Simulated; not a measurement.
A geometry of CsPbCl3 away from equilibrium: the start of the relaxation of a generated cell, CsPbCl3 built in the GdFeO3 structure type. Method: r2SCAN (plane waves to 500 eV, PAW, scalar-relativistic). Γ-centred k-mesh 3×2×3 on the run's cell (coarser than for final values), Fermi–Dirac smearing 0.05 eV.

```xyz
20
Lattice="7.8562 0.0000 0.0000 0.0000 11.0851 0.0000 0.0000 0.0000 7.8300" Properties=species:S:1:pos:R:3:forces:R:3 pbc="T T T" free_energy=-83464.656 pressure_GPa=1.4
Cs     3.8315     2.7713     7.7642   -0.2203    0.0000    0.1191
Cs     7.7596     2.7713     3.9808   -0.2203    0.0000   -0.1191
Cs     4.0247     8.3138     0.0658    0.2203    0.0000   -0.1191
Cs     0.0966     8.3138     3.8492    0.2203    0.0000    0.1191
Pb     0.0000     0.0000     0.0000    0.0000    0.0000    0.0000
Pb     3.9281     5.5425     3.9150    0.0000    0.0000    0.0000
Pb     0.0000     5.5425     0.0000    0.0000    0.0000    0.0000
Pb     3.9281     0.0000     3.9150    0.0000    0.0000    0.0000
Cl     0.2459     2.7713     0.4588   -0.0507    0.0000    0.1088
Cl     4.1740     2.7713     3.4562   -0.0507    0.0000   -0.1088
Cl     7.6103     8.3138     7.3711    0.0507    0.0000   -0.1088
Cl     3.6822     8.3138     4.3738    0.0507    0.0000    0.1088
Cl     2.2626     5.9527     1.6678   -0.0836   -0.0893   -0.0119
Cl     6.1907    10.6749     2.2472   -0.0836    0.0893    0.0119
Cl     5.5936     0.4101     6.1622    0.0836   -0.0893    0.0119
Cl     1.6655     5.1324     5.5828    0.0836    0.0893   -0.0119
Cl     5.5936     5.1324     6.1622    0.0836    0.0893    0.0119
Cl     1.6655     0.4101     5.5828    0.0836   -0.0893   -0.0119
Cl     2.2626    10.6749     1.6678   -0.0836    0.0893   -0.0119
Cl     6.1907     5.9527     2.2472   -0.0836   -0.0893    0.0119
```

Positions in Å, forces in eV/Å, free energy of the cell in eV (comparable only within this code, potentials and settings). Largest force: 0.25 eV/Å, on Cs1, Cs2, Cs3, Cs4 (atoms numbered as listed); the geometry lies 0.01 eV/atom above the end of its relaxation.

No spin polarisation in the result.

The run could not lose the symmetry of its start: the end is stationary, and may be a saddle point rather than a minimum.

The end of the path is a generated cell of CsPbCl3: the first start was made by placing the elements on the sites of a structure type, and the end was not matched to a known phase here, so it may be hypothetical. Known forms of CsPbCl3 include space group No. 221.
